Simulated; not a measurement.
BP (zinc blende, space group No. 216) at seven volumes, PBEsol (plane waves, PAW), scaled uniformly. One row is withheld.

| V (Å³/atom) | P (GPa) |
|---|---|
| 10.506 | 19.07 |
| 10.852 | 11.77 |
| 11.198 | ? |
| 11.545 | -0.01 |
| 11.891 | -4.74 |
| 12.237 | -8.85 |
| 12.584 | -12.40 |

Q: Fit the shown pressures and predict the withheld one.

A: Third-order Birch–Murnaghan: P = (3/2)B₀(x^(7/2) − x^(5/2))[1 + (3/4)(B′ − 4)(x − 1)] with x = (V₀/V)^(2/3). Least squares on the six rows gives V₀ = 11.544 Å³/atom, B₀ = 169.4 GPa, B′ = 3.79. At V = 11.198, x = 1.0205 and P = 5.46 GPa. The run itself gave 5.46 GPa.

Space group F-43m (zinc blende). The cell was relaxed with PBEsol under the symmetry of its start.

Potentials: the earlier of the program's two PAW sets. The files were generated under PBE; for other functionals the program regenerates the frozen cores, and for LDA and PBEsol the local potential too.
